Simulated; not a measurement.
LiBeSb:
```
LiBeSb
1.0
    4.16137     0.00000     0.00000
   -2.08069     3.60385     0.00000
    0.00000     0.00000     6.77125
Li Be Sb
2 2 2
Direct
  0.00000   0.00000   0.65457
  0.00000   0.00000   0.15457
  0.66667   0.33333   0.50600
  0.33333   0.66667   0.00600
  0.66667   0.33333   0.88944
  0.33333   0.66667   0.38944
```

Relaxed with r²SCAN.

Question: Give the Bader charges and basin volumes of the independent atoms, r²SCAN in a plane-wave PAW code.

Answer: 

```
atom  Bader charge (e)  Bader volume (Å³)
----  ----------------  -----------------
Li1              +0.88                3.6
Be3              +1.34                4.2
Sb5              -2.22               42.9
```

Space group P6_3mc. The first step of the workflow began from a Materials Project structure, measured or hypothetical; the Crystallography Open Database files this formula in space group No. 186, but the cells were not matched. Whether it is the stable phase at ambient conditions was not checked. The r²SCAN relaxation kept the symmetry of its start; its stability against distortions is not shown here. Scalar-relativistic: spin–orbit coupling is off unless named, which matters more the heavier the elements.

Potentials: the later of the program's two PAW sets.
